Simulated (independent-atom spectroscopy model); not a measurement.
**X-ray reflectivity of Al₂O₃ / V / Pd / Rh / Si**

Model calculation of the specular X-ray reflectivity by Parratt recursion with Névot-Croce roughness and Henke factors; no beam divergence or background; θ is the grazing angle of incidence, not 2θ. Photon energy 8047.8 eV; layers from the top.

| layer | density (g/cm³) | thickness (nm) | roughness of its top (nm) |
| --- | --- | --- | --- |
| Al₂O₃ | 3.74 | 31.4 | 0.57 |
| V | 5.8 | 2.54 | 0.24 |
| Pd | 10.23 | 2.48 | 0.18 |
| Rh | 11.76 | 19.6 | 0.37 |
| Si | 2.33 | substrate | 0.22 |

(θ (°), log₁₀ R): (0.070, 0.00), (0.090, 0.00), (0.110, 0.00), (0.130, -0.01), (0.150, -0.01), (0.170, -0.01), (0.190, -0.01), (0.210, -0.01), (0.230, -0.01), (0.250, -0.02), (0.270, -0.03), (0.290, -0.12), (0.310, -0.29), (0.330, -0.12), (0.350, -0.23), (0.370, -0.34), (0.390, -0.21), (0.410, -0.22), (0.430, -0.38), (0.450, -0.54), (0.470, -0.55), (0.490, -0.88), (0.510, -1.43), (0.530, -1.51), (0.550, -1.49), (0.570, -1.31), (0.590, -1.70), (0.610, -3.01), (0.630, -2.02), (0.650, -2.28), (0.670, -2.22), (0.690, -1.78), (0.710, -1.93), (0.730, -2.91), (0.750, -2.58), (0.770, -2.36), (0.790, -3.11), (0.810, -2.66), (0.830, -2.21), (0.850, -2.40)

The reflectivity stays below one half from 0.43° on. Away from its ends the grid shows 7 minima deeper than 0.02 in log₁₀ R, and log₁₀ R is -2.4 at 0.85°. Above the critical angle this step would barely resolve the fastest fringes.
